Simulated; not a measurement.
Relaxed ZrRu (CsCl type):

```yaml
crystal:
  lattice:
    - [3.20836, 0.00000, 0.00000]
    - [0.00000, 3.20836, 0.00000]
    - [0.00000, 0.00000, 3.20836]
  atoms:
    - { symbol: Zr, position: [0.50000, 0.50000, 0.50000] }
    - { symbol: Ru, position: [0.00000, 0.00000, 0.00000] }
```

A phonon eigenvector at Γ is frozen into this cell: atom i moves by Q times the vector below, so Q is the largest atomic displacement, in Å. The cell is held. It is one choice among 3 degenerate patterns.

| atom | x | y | z |
|---|---|---|---|
| Zr1 | 0.000 | 0.000 | 1.000 |
| Ru2 | 0.000 | 0.000 | -0.903 |

The numbers are results of LDA (plane waves to 420 eV, PAW, scalar-relativistic), not measurements. k mesh 14×14×14 (Γ-centred), Fermi-Dirac smearing 0.05 eV. The energy includes the smearing's −TS. With partly filled bands, energies and forces of such displacements shift with the k mesh and the smearing. ZrRu is run without spin polarisation. ZrRu was relaxed with its symmetry unable to fall. The zero of ΔE is the undisplaced structure. The last digit holds for this mesh only.

| Q (Å) | ΔE (meV/cell) |
|---|---|
| -0.180 | 368.1 |
| -0.150 | 261.9 |
| -0.120 | withheld |
| -0.090 | 95.8 |
| -0.060 | 42.9 |
| -0.030 | 10.8 |
| 0.000 | 0.0 |
| 0.030 | 10.8 |
| 0.060 | 42.9 |
| 0.090 | 95.8 |
| 0.120 | withheld |
| 0.150 | 261.9 |
| 0.180 | 368.1 |

Question: Fit an even polynomial form (powers 2, 4, 6) to the given rows and predict ΔE at Q = -0.120.

Answer: Least squares on the 11 given rows: ΔE = (11860)·Q² + (2586)·Q⁴ + (-556800)·Q⁶, in meV/cell with Q in Å; root-mean-square residual 0.12 meV/cell. At -0.120 the fit gives 169.7 meV/cell; the calculation gives 169.7 meV/cell, the same to the digits shown. The quadratic term alone would give 170.8 meV/cell.

(For displaced atoms, the force is minus the slope of the energy, and its curvature is a force constant, which sets phonon frequencies.)
